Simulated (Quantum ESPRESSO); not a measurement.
## How field gradients follow strain in KHF$_{2}$ (I4/mcm)

```yaml
crystal:
  lattice:
    - [-2.79946, 2.79946, 3.35283]
    - [2.79946, -2.79946, 3.35283]
    - [2.79946, 2.79946, -3.35283]
  atoms:
    - { symbol: K, position: [0.75000, 0.75000, 0.00000] }
    - { symbol: K, position: [0.25000, 0.25000, 0.00000] }
    - { symbol: H, position: [0.50000, 0.00000, 0.50000] }
    - { symbol: H, position: [0.00000, 0.50000, 0.50000] }
    - { symbol: F, position: [0.35525, 0.85525, 0.21051] }
    - { symbol: F, position: [0.64475, 0.14475, 0.78949] }
    - { symbol: F, position: [0.85525, 0.64475, 0.50000] }
    - { symbol: F, position: [0.14475, 0.35525, 0.50000] }
```
The cell was made here from a computed Materials Project entry: atoms relaxed in the unchanged cell (PBE without dispersion, pw.x of a modified build of Quantum ESPRESSO, symmetry kept). The parent is KHF2 in I4/mcm; whether this form has been observed was not checked. Stability against distortions was not tested.

The last row's change in full: strained by +2 % along the unique axis and by -1 % across it, atoms relaxed (PBE, pw.x of Quantum ESPRESSO); the other rows go along the same path.

Method: field gradients by the PAW reconstruction of the field gradient on a scalar-relativistic PBE ground state (Quantum ESPRESSO, JTH datasets), 30 Ha, k-mesh 6×6×6 through Γ. Values are those of the named site's first atom. Cores are frozen. Against all-electron runs on small test molecules, this scheme's |Vzz| missed by +10 % on K, −3 to +1 % on H, −6 to +4 % (−29 % in KF) on F.

Unchanged cell: Vzz K (a.u.) = -0.001, Vzz F (a.u.) = 1.044.

Q: How do these values move along the path (axial strain (%): -2, +2)?

A: 
```json
[
 {"axial strain (%)": "-2", "Vzz K (a.u.)": "0.052", "Vzz F (a.u.)": "1.049"},
 {"axial strain (%)": "0", "Vzz K (a.u.)": "-0.001", "Vzz F (a.u.)": "1.044"},
 {"axial strain (%)": "+2", "Vzz K (a.u.)": "-0.055", "Vzz F (a.u.)": "1.038"}
]
```

As single numbers, gradients under 0.02 a.u. lie near what cutoff and mesh leave (some 0.003 a.u. in our sweeps); these rows share cutoff and mesh counts, so their differences are steadier.
